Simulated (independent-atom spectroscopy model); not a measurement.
# Sr₃CoSb₂O₉: electron backscattering and penetration

Material: Sr₃CoSb₂O₉, density 5.899 g/cm³ (from a DFT-relaxed cell). Monte Carlo simulation with 6000 electron tracks, free-atom Dirac elastic cross sections and the Joy-Luo stopping power; no straggling, secondaries or channelling.

Beam tilt 60° from the normal.

```tsv
beam (keV)	backscatter coefficient	mean exit energy / beam energy	depth holding 99 % of tracks (nm)	median deposition depth (nm)	radius holding 90 % of exits (nm)
2	0.46	0.72	37	8.8	24
25	0.51	0.79	2100	530	1300
50	0.53	0.79	6600	1800	4000
```

Run: 1.5 s of CPU time on 1 thread of Intel(R) Xeon(R) Processor @ 2.60GHz (shared host), peak memory 0.87 GiB.
